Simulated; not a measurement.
CuI (nearly zinc blende, Pc) under volume change, DFT-r²SCAN with PAW potentials, shape and atoms relaxed at each volume.

```tsv
V (Å³/atom)	E − E(relaxed) (meV/atom)	P (GPa)	gap on the k-mesh (eV)
24.850	36.7	5.27	1.97
25.669	(withheld)	(withheld)	(withheld)
26.488	3.6	1.45	1.76
27.308	0.0	0.00	1.67
28.127	3.1	-1.20	1.58
28.946	11.9	-2.19	1.51
29.765	(withheld)	(withheld)	(withheld)
```

Task: Fill in the missing entries.

Result: 
- 29.765, E − E(relaxed) (meV/atom): 25.3
- 29.765, P (GPa): -3.02
- 29.765, gap on the k-mesh (eV): 1.43
- 25.669, E − E(relaxed) (meV/atom): 15.3
- 25.669, P (GPa): 3.18
- 25.669, gap on the k-mesh (eV): 1.86

Task: What does a third-order Birch–Murnaghan fit give for V₀, B₀ and B′?

Result: V₀ = 27.31 Å³/atom, B₀ = 43.8 GPa, B′ = 5.2.

Task: How does the gap respond to pressure near equilibrium?

Result: dE_g/d ln V ≈ -3.0 eV, so dE_g/dP = −(dE_g/d ln V)/B₀ ≈ 68 meV/GPa (for the gap sampled on this mesh).

The cell lies within 0.08 Å of space group F-43m (zinc blende), so the lower symmetry may be a remainder of the relaxation. Symmetry was held in the r²SCAN relaxation. No spin polarisation was allowed. Scalar-relativistic: spin–orbit coupling is off unless named, which matters more the heavier the elements.

Potentials: the later of the program's two PAW sets.
